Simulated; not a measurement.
What a change of settings does to a run on Tl

Structure from Materials Project entry mp-82 (possibly hypothetical), not relaxed further. The listed cell was then made from it by scaling, straining or moving an atom.

First run: DFT, PBE, all-electron LAPW, scalar-relativistic.

Command: `dft run input.yaml --threads 1 --pin off --max-ram 2048MiB --backend cpu --events-out ev --progress --plain --runs-dir out` The run took 46 s on 1 thread of AMD EPYC 7R43 64-Core Processor (Zen 3), with other jobs on the host.

```yaml
crystal:
  lattice:
    - [3.4500723807, 0.0, 0.0]
    - [-1.7250361904, 2.9878503266, 0.0]
    - [0.0, 0.0, 5.5702474375]
  atoms:
    - { symbol: Tl, position: [0.3333333333, 0.6666666667, 0.25] }
    - { symbol: Tl, position: [0.6666666667, 0.3333333333, 0.75] }
kpoints:
  mp_grid: { grid: [11, 11, 6] }
scf:
  occupations: { method: fermi_dirac, width: 0.05 }
hamiltonian:
  xc: pbe
  pseudopotentials: { kind: all_electron, lapw: { basis_error: 0.00025 } }
output:
  forces: true
  stress: true
  eigenvalues: true
```

Result: converged; pressure 2.96 GPa; no gap on the k mesh; 6 SCF iterations.

Spin–orbit coupling is left out, though it moves levels of the heavy atoms by tenths of an eV or more.

The input is then changed:

```diff
@@ -7,6 +7,7 @@
     - { symbol: Tl, position: [0.3333333333, 0.6666666667, 0.25] }
     - { symbol: Tl, position: [0.6666666667, 0.3333333333, 0.75] }
+  symmetry: { detect: false }
 kpoints:
-  mp_grid: { grid: [11, 11, 6] }
+  mp_grid: { grid: [7, 7, 4] }
 scf:
   occupations: { method: fermi_dirac, width: 0.05 }
```

Task: What does the second run give?

Result: It converged; pressure 3.06 GPa; no gap on the k mesh; 7 SCF iterations.
